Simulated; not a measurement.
An unnamed-code run. Input:

Unnamed-code input:
```yaml
crystal:
  lattice:
    - [-3.9870661824, 3.9870661824, 3.9870661824]
    - [3.9870661824, -3.9870661824, 3.9870661824]
    - [3.9870661824, 3.9870661824, -3.9870661824]
  atoms:
    - { symbol: Hg, position: [0.9194508264, 0.1694508264, 0.75] }
    - { symbol: Hg, position: [0.5805491736, 0.3305491736, 0.25] }
    - { symbol: Hg, position: [0.75, 0.9194508264, 0.1694508264] }
    - { symbol: Hg, position: [0.25, 0.5805491736, 0.3305491736] }
    - { symbol: Hg, position: [0.1694508264, 0.75, 0.9194508264] }
    - { symbol: Hg, position: [0.3305491736, 0.25, 0.5805491736] }
    - { symbol: S, position: [0.5, 0.0, 0.9149896577] }
    - { symbol: S, position: [0.5850103423, 0.5850103423, 0.5850103423] }
    - { symbol: S, position: [0.0, 0.9149896577, 0.5] }
    - { symbol: S, position: [0.9149896577, 0.5, 0.0] }
    - { symbol: F, position: [0.5, 0.0, 0.4312465922] }
    - { symbol: F, position: [0.0687534078, 0.0687534078, 0.0687534078] }
    - { symbol: F, position: [0.0, 0.4312465922, 0.5] }
    - { symbol: F, position: [0.4312465922, 0.5, 0.0] }
kpoints:
  mp_grid: { grid: [5, 5, 5] }
  band_path:
    path:
      - [[0.0, 0.0, 0.0], [0.5, -0.5, 0.5], [0.0, 0.0, 0.5], [0.0, 0.0, 0.0], [0.25, 0.25, 0.25], [0.5, -0.5, 0.5]]  # Γ-H-N-Γ-P-H
      - [[0.25, 0.25, 0.25], [0.0, 0.0, 0.5]]  # P-N
      - [VBM, CBM]
    npoints: 10
basis: { xc_grid: 2 }
hamiltonian:
  xc: lda
  pseudopotentials: { kind: paw }
scf:
  n_extra_bands: 28
  convergence: { dr2_threshold: 0.0000000001 }
  occupations: { method: fixed }
checkpoint: { write: static.run }
output:
  forces: true
  stress: true
  eigenvalues: true
  cutoff_correction: 700 eV
  dos:
    e_range: [-15.0, 12.0]
    de: 0.05
    nscf_kmesh: { grid: [8, 8, 8] }
    projected: { site_lists: { cell: [F, Hg, S] } }
```

Output (shortened):

```
Pseudopotentials: kind: paw
Pseudopotential: Hg, paw, valence charge 20
Pseudopotential: S, paw, valence charge 6
Pseudopotential: F, paw, valence charge 7
Functional definition: SPW92
Crystal: 14 atoms, lattice volume = 253.525 Å³
Basis set: ecut = 420 eV, 4921 PW (Γ), exchange–correlation on 96×96×96 points (8 copies of the dense FFT grid, shifted against one another)
Bands: 114, of which v1, the nominal top of the filled ones, is band 86 counted from 1 (85 counted from 0)
Symmetry: 12 space group operations
Space group: I213 (ITA 199), of the structure as read, at distance tolerance 6.3e-5 Å
k-points: 11 of 125 (time reversal used)
PAW frozen core: Hg, regenerated for the run's functional, and the local potential with it
PAW frozen core: S, regenerated for the run's functional, and the local potential with it
PAW frozen core: F, regenerated for the run's functional, and the local potential with it
Initial wavefunctions: pseudopotential atomic-orbital guess
Eigensolver: davidson
Functional: x = slater, c = lda
SCF iter   1: F=—  HF=-87787.494272 eV  |F-HF|=—  |Δ(HF+E_count)|=         —  Δρ=1.41e-2  dr2=3.89e-1  ethr=1.77e-3  ⟨swp⟩=5.0  Hψ=4258  notcnv=0  defer=277
all-band conjugate gradients solve this SCF's bands
preconditioner: auto → Resta (q_TF=auto, 2.557 Å⁻¹)
SCF iter   2: F=—  HF=-87787.404468 eV  |F-HF|=—  |Δ(HF+E_count)|=   8.98e-2  Δρ=5.91e-3  dr2=6.83e-2  ethr=2.26e-4  ⟨swp⟩=2.0  Hψ=2163  notcnv=0  defer=279
SCF iter   3: F=—  HF=-87787.390843 eV  |F-HF|=—  |Δ(HF+E_count)|=   1.36e-2  Δρ=2.31e-3  dr2=1.24e-2  ethr=3.97e-5  ⟨swp⟩=2.0  Hψ=1734  notcnv=0  defer=285
SCF iter   4: F=—  HF=-87787.387521 eV  |F-HF|=—  |Δ(HF+E_count)|=   3.32e-3  Δρ=8.13e-4  dr2=1.82e-3  ethr=7.21e-6  ⟨swp⟩=2.0  Hψ=1210  notcnv=0  defer=285
SCF iter   5: F=—  HF=-87787.387062 eV  |F-HF|=—  |Δ(HF+E_count)|=   4.60e-4  Δρ=1.29e-4  dr2=5.45e-5  ethr=1.06e-6  ⟨swp⟩=2.7  Hψ=1711  notcnv=0  defer=226
SCF iter   6: F=—  HF=-87787.387082 eV  |F-HF|=—  |Δ(HF+E_count)|=   2.04e-5  Δρ=3.03e-5  dr2=2.83e-6  ethr=3.17e-8  ⟨swp⟩=2.2  Hψ=1448  notcnv=0  defer=225
SCF iter   7: F=—  HF=-87787.386789 eV  |F-HF|=—  |Δ(HF+E_count)|=   2.93e-4  Δρ=7.34e-6  dr2=1.26e-7  ethr=1.64e-9  ⟨swp⟩=2.0  Hψ=1600  notcnv=0  defer=225
SCF iter   8: F=—  HF=-87787.386789 eV  |F-HF|=—  |Δ(HF+E_count)|=   1.19e-8  Δρ=1.39e-6  dr2=5.48e-9  ethr=7.32e-11  ⟨swp⟩=2.0  Hψ=1711  notcnv=0  defer=225
SCF iter  10: F=-87787.386789 eV  HF=-87787.386789 eV  |F-HF|=1.46e-11  |Δ(HF+E_count)|=  1.46e-11  Δρ=6.56e-8  dr2=1.33e-11  ethr=1.00e-12  ⟨swp⟩=12.6  Hψ=7090  notcnv=0
SCF 1 converged in 10 iterations: F = -87787.386789 eV  dr2 = 1.33e-11
NSCF: frozen V_eff on 18 k-points
NSCF: frozen V_eff on 18 k-points
NSCF: frozen V_eff on 18 k-points
NSCF: frozen V_eff on 18 k-points
NSCF: frozen V_eff on 15 k-points
NSCF: frozen V_eff on 9 k-points
NSCF: frozen V_eff on 18 k-points
NSCF: frozen V_eff on 7 k-points
NSCF: frozen V_eff on 12 k-points
NSCF: frozen V_eff on 2 k-points
NSCF: frozen V_eff on 73 k-points
NSCF: frozen V_eff on 35 k-points
SCF converged after 10 iterations
Free energy (F): -87787.386789 eV
Harris-Foulkes:  -87787.386789 eV  (|F-HF|=1.46e-11)
Internal energy: -87787.386789 eV  (E = F + TS)
E sigma→0 (E₀):  -87787.386789 eV
Estimated correction to a cutoff of 700 eV: -0.047547 eV
Fermi energy:    8.687197 eV
--- Per-component energies (eV) ---
  E_band       = -2749.574220
  E_kinetic    = 4867.048816
  E_local      = -20441.630067  (includes V_loc(G=0)·N_el)
  E_nonlocal   = 910.036800
  E_hartree    = 8603.111616
  E_xc         = -2006.802140
  E_vxc        = -2321.729355  (∫ρ·V_xc dr)
  E_paw        = -60953.898628  (= ΣΔE_a)
  E_vpaw       = -2969.536737  (= ΣTr[D̂ρ^β])
  E_aug_tail   = 0.012873  (compensation charges beyond the density's cutoff)
  E_ewald      = -18769.788412
  E_core_change = 4.522353  (= ΣΔE_core)
  E_smearing   =  0.000000  (= −TS)
  E_closure    =  0.000000  (closes the sum)
  Σ components = -87787.386789   (vs F -87787.386789, Δ=0.00e0)
  [band-id]    e_kinetic+e_local+e_nonlocal+2·e_hartree+e_vxc+e_vpaw+e_augmentation_tail = -2749.574438   (vs E_band -2749.574220, Δ=-2.18e-4)
--- Forces (eV/Å), atoms counted from 1 ---
  atom   1  Hg     0.00000000     0.00000000     0.00170168
  atom   2  Hg     0.00000000     0.00000000    -0.00170168
  atom   3  Hg     0.00170168     0.00000000     0.00000000
  atom   4  Hg    -0.00170168     0.00000000     0.00000000
  atom   5  Hg     0.00000000     0.00170168     0.00000000
  atom   6  Hg     0.00000000    -0.00170168     0.00000000
  atom   7  S     -0.00181768    -0.00181768     0.00181768
  atom   8  S      0.00181768     0.00181768     0.00181768
  atom   9  S     -0.00181768     0.00181768    -0.00181768
  atom  10  S      0.00181768    -0.00181768    -0.00181768
  atom  11  F      0.00005587     0.00005587    -0.00005587
  atom  12  F     -0.00005587    -0.00005587    -0.00005587
  atom  13  F      0.00005587    -0.00005587     0.00005587
  atom  14  F     -0.00005587     0.00005587     0.00005587
  max |Σ_I F_I| component: 1.19e-17 eV/Å
--- Stress (GPa, compression-positive) ---
        0.001168       0.000000       0.000000
        0.000000       0.001168       0.000000
        0.000000       0.000000       0.001168
  P = ⅓ Tr σ = 0.0012 GPa (0.012 kbar)
  The stress holds the Pulay correction. Without it, at fixed plane waves, as pw.x and ABINIT print it: P = -0.2968 GPa
  The stress includes an estimate of the error left by incomplete SCF convergence (largest component 0.0000 GPa).
--- Band table (eV; the first three rows and the last of 11) ---
  k-point 0: bands = ["-104.5827", "-104.5825", "-104.5825", "-104.5825", "-104.5824", "-104.5824", "-53.0787", "-53.0787", "-53.0787", "-53.0729", "-53.0729", "-53.0729", "-52.8579", "-52.8562", "-52.8562", "-52.8562", "-52.8553", "-52.8553", "-52.7689", "-52.7689", "-52.7689", "-52.7678", "-52.7678", "-52.7678", "-11.3753", "-11.2885", "-11.2885", "-11.2885", "-4.4830", "-3.3987", "-3.3987", "-3.3987", "1.7366", "1.7366", "2.2649", "2.2649", "2.2649", "2.8755", "2.8755", "2.8755", "2.9409", "3.0626", "3.0626", "3.3602", "3.3602", "3.3602", "3.5045", "3.5045", "3.6064", "3.6064", "3.6064", "3.6443", "3.7295", "3.7295", "3.7295", "3.8475", "3.8475", "3.8475", "4.0833", "4.0833", "4.0833", "4.3190", "4.9514", "4.9514", "4.9514", "5.3964", "5.3964", "5.6439", "6.4423", "6.4423", "6.4423", "7.1287", "7.1530", "7.1530", "7.1530", "7.6017", "7.6017", "7.6017", "8.1712", "8.1712", "8.1712", "8.3346", "8.3346", "8.4134", "8.4134", "8.4134", "10.6603", "12.0442", "12.0442", "12.0589", "12.0589", "12.0589", "13.2268", "13.2268", "13.2268", "16.8665", "17.2930", "17.2930", "17.4937", "17.4937", "17.4937", "17.8560", "17.8560", "17.8560", "19.0841", "19.0841", "19.2219", "19.5954", "19.5954", "19.5954", "21.1598", "21.1598", "21.1598", "21.2474"]
  k-point 1: bands = ["-104.5827", "-104.5826", "-104.5825", "-104.5825", "-104.5824", "-104.5824", "-53.0798", "-53.0787", "-53.0774", "-53.0732", "-53.0730", "-53.0729", "-52.8578", "-52.8566", "-52.8562", "-52.8559", "-52.8553", "-52.8553", "-52.7689", "-52.7689", "-52.7689", "-52.7680", "-52.7678", "-52.7676", "-11.3671", "-11.2975", "-11.2905", "-11.2853", "-4.3978", "-3.5505", "-3.4547", "-3.3437", "1.7690", "1.8352", "2.1105", "2.3411", "2.6154", "2.7427", "2.7782", "2.9126", "2.9481", "3.0579", "3.0921", "3.2976", "3.3627", "3.4048", "3.4836", "3.4941", "3.5554", "3.6061", "3.6566", "3.6861", "3.7157", "3.7468", "3.8431", "3.8715", "3.8966", "3.9478", "4.0590", "4.0701", "4.0802", "4.2488", "4.8567", "4.9760", "5.1381", "5.3765", "5.4276", "5.6744", "6.2704", "6.5187", "6.5524", "6.7287", "6.8343", "7.1238", "7.2220", "7.3199", "7.4932", "7.5897", "7.8362", "7.8850", "8.1048", "8.2870", "8.3205", "8.4389", "8.4782", "8.5742", "11.1340", "11.7694", "12.0215", "12.4163", "12.4671", "12.8121", "13.4571", "13.6478", "13.9038", "16.0724", "16.2875", "16.5710", "17.0586", "17.4264", "17.6491", "17.9689", "18.1620", "18.4020", "18.8907", "19.1190", "19.2319", "19.3934", "19.5884", "19.8666", "20.0556", "20.5468", "20.7389", "20.9085"]
  k-point 2: bands = ["-104.5827", "-104.5826", "-104.5825", "-104.5825", "-104.5824", "-104.5824", "-53.0804", "-53.0787", "-53.0761", "-53.0739", "-53.0730", "-53.0730", "-52.8576", "-52.8569", "-52.8562", "-52.8557", "-52.8553", "-52.8553", "-52.7689", "-52.7688", "-52.7687", "-52.7684", "-52.7678", "-52.7676", "-11.3480", "-11.3138", "-11.2933", "-11.2846", "-4.1645", "-3.8358", "-3.5214", "-3.3319", "1.8384", "1.9619", "2.1684", "2.4916", "2.5868", "2.6692", "2.8338", "2.9040", "3.0228", "3.0453", "3.1630", "3.3174", "3.3449", "3.4031", "3.4300", "3.4806", "3.5564", "3.6151", "3.6477", "3.7091", "3.7591", "3.7946", "3.8521", "3.9127", "3.9458", "4.0148", "4.0631", "4.1063", "4.1283", "4.1690", "4.9309", "5.0698", "5.2833", "5.3384", "5.5589", "5.6275", "6.0527", "6.0740", "6.4835", "6.6381", "6.8085", "6.8834", "7.0171", "7.1633", "7.2774", "7.3709", "7.6267", "7.8556", "8.0035", "8.1195", "8.1923", "8.2735", "8.5461", "8.6872", "11.7539", "12.0735", "12.6096", "12.7606", "13.0701", "13.4458", "13.8714", "14.5541", "15.0317", "15.1678", "15.6707", "15.8399", "16.6903", "16.9978", "17.3069", "17.7230", "17.8508", "18.0699", "18.2744", "18.3572", "18.5200", "18.9394", "19.6148", "19.9052", "20.2262", "20.6184", "20.7626", "21.1695"]
  k-point 10: bands = ["-104.5826", "-104.5826", "-104.5826", "-104.5824", "-104.5824", "-104.5824", "-53.0813", "-53.0768", "-53.0760", "-53.0750", "-53.0730", "-53.0730", "-52.8572", "-52.8569", "-52.8567", "-52.8554", "-52.8554", "-52.8554", "-52.7687", "-52.7687", "-52.7686", "-52.7684", "-52.7683", "-52.7675", "-11.3327", "-11.3200", "-11.3151", "-11.2704", "-4.0343", "-3.9293", "-3.9221", "-2.8616", "1.7856", "1.8495", "1.8941", "2.5399", "2.5712", "2.6968", "2.8891", "2.8961", "2.9164", "3.1105", "3.1203", "3.1761", "3.2324", "3.3968", "3.4209", "3.4400", "3.5655", "3.6306", "3.7688", "3.7945", "3.8172", "3.8898", "3.9119", "3.9385", "3.9522", "3.9670", "4.0007", "4.1606", "4.1641", "4.1824", "4.7728", "4.8239", "4.9035", "5.5957", "5.7239", "5.7493", "6.3790", "6.4322", "6.5767", "6.7672", "6.8417", "6.9473", "7.2368", "7.2570", "7.3534", "7.3983", "7.5523", "7.8102", "7.8501", "8.1610", "8.1981", "8.3521", "8.4393", "8.4551", "11.8904", "12.0471", "12.0944", "12.4416", "12.5534", "12.7031", "13.9003", "14.1506", "14.4941", "15.7888", "15.9016", "16.7275", "17.0333", "17.3519", "17.4088", "17.5110", "17.8551", "18.2094", "18.8017", "18.9274", "19.2016", "19.4284", "19.4574", "19.6612", "20.0170", "20.5081", "20.6625", "20.6750"]
  band table: 114 of 114 bands, residual norms ≤ 1.0e-3 eV
```

Cost: around 6 core-minutes (rough) on shared cores.

Space group I2_13. The first step of the workflow began from a Materials Project structure, measured or hypothetical; the Crystallography Open Database files this formula in space group No. 199, but the cells were not matched. Whether it is the stable phase at ambient conditions was not checked. The LDA relaxation kept the symmetry of its start; its stability against distortions is not shown here. Scalar-relativistic: spin–orbit coupling is off unless named, which matters more the heavier the elements.

Potentials: the later of the program's two PAW sets.

The unnamed code is a plane-wave DFT program.
